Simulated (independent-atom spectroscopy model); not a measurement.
Photoelectron survey of LaBiS₂O

Material: LaBiS₂O, density 6.099 g/cm³ (from a DFT-relaxed cell). Simulated survey. Each area is atoms × Dirac-Hartree-Slater cross section × dipole angular factor (unpolarised light) × TPP-2M mean free path, with flat transmission and tabulated elemental binding energies, so there are no chemical shifts. The TPP-2M gap parameter is set to 0, which shortens the paths if the solid is an insulator. Listed are full shells bound by more than 14 eV, with kinetic energy above 150 eV and area above 1 % of the strongest (a doublet is listed only if both partners pass the cuts on binding and kinetic energy, and then whole if its stronger partner passes 1 %); Auger lines and the 2s levels of N, O and F are left out, and shallow levels are bands in real solids.

Conditions: photon energy 1253.6 eV, 54.7° between source and analyser.

```tsv
binding energy (eV)	assignment	relative intensity
16.8	La 5p3/2	3.0
19.3	La 5p1/2	1.5
23.8	Bi 5d5/2	11.4
26.9	Bi 5d3/2	7.9
34.3	La 5s	1.5
92.6	Bi 5p3/2	8.6
102.5	La 4d5/2	26.5
105.3	La 4d3/2	18.3
119.0	Bi 5p1/2	3.1
157.0	Bi 4f7/2	100.0
159.3	Bi 5s	3.2
162.3	Bi 4f5/2	77.9
162.5	S 2p3/2	16.5
163.6	S 2p1/2	8.4
196.0	La 4p3/2	16.8
205.8	La 4p1/2	7.9
230.9	S 2s	17.6
274.7	La 4s	6.4
440.1	Bi 4d5/2	62.2
464.0	Bi 4d3/2	40.6
532.0	O 1s	15.1
678.8	Bi 4p3/2	22.9
805.2	Bi 4p1/2	5.6
836.0	La 3d5/2	94.6
853.0	La 3d3/2	63.2
939.0	Bi 4s	4.5
```

Task: How do the shares of the listed intensity compare with the atomic fractions?

Result: Bi: 53.9 % of the intensity, 20.0 % of the atoms; La: 37.2 % of the intensity, 20.0 % of the atoms; S: 6.6 % of the intensity, 40.0 % of the atoms; O: 2.3 % of the intensity, 20.0 % of the atoms. Subshell cross sections and mean free paths differ from peak to peak.
